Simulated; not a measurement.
A starting guess for SiO2:

```yaml
crystal:
  lattice:
    - [4.90190, 0.00000, 0.00000]
    - [-2.45095, 4.24517, 0.00000]
    - [0.00000, 0.00000, 5.39880]
  atoms:
    - { symbol: O, position: [0.41300, 0.27110, 0.21720] }
    - { symbol: O, position: [0.72890, 0.14190, 0.55053] }
    - { symbol: O, position: [0.85810, 0.58700, 0.88387] }
    - { symbol: O, position: [0.27110, 0.41300, 0.78280] }
    - { symbol: O, position: [0.14190, 0.72890, 0.44947] }
    - { symbol: O, position: [0.58700, 0.85810, 0.11613] }
    - { symbol: Si, position: [0.46730, 0.00000, 0.33333] }
    - { symbol: Si, position: [0.00000, 0.46730, 0.66667] }
    - { symbol: Si, position: [0.53270, 0.53270, 0.00000] }
```

**Question.** What pressure and largest force component does DFT-PBEsol with PAW potentials find here?

**Answer.** 3.7 GPa and 0.24 eV/Å.

**Question.** Cell and atoms are relaxed under the start's symmetry. What changes?

**Answer.** The volume grows by 2.6 %; space group P3_121. Structure at the end of this relaxation, on a 6×6×5 k-mesh:
```yaml
crystal:
  lattice:
    - [4.94653, 0.00000, 0.00000]
    - [-2.47326, 4.28382, 0.00000]
    - [0.00000, 0.00000, 5.43934]
  atoms:
    - { symbol: O, position: [0.41247, 0.26725, 0.21473] }
    - { symbol: O, position: [0.73275, 0.14522, 0.54806] }
    - { symbol: O, position: [0.85478, 0.58753, 0.88139] }
    - { symbol: O, position: [0.26725, 0.41247, 0.78527] }
    - { symbol: O, position: [0.14522, 0.73275, 0.45194] }
    - { symbol: O, position: [0.58753, 0.85478, 0.11861] }
    - { symbol: Si, position: [0.47017, 0.00000, 0.33333] }
    - { symbol: Si, position: [0.00000, 0.47017, 0.66667] }
    - { symbol: Si, position: [0.52983, 0.52983, 0.00000] }
```

The cell was relaxed with PBEsol under the symmetry of its start.

Potentials: the later of the program's two PAW sets.
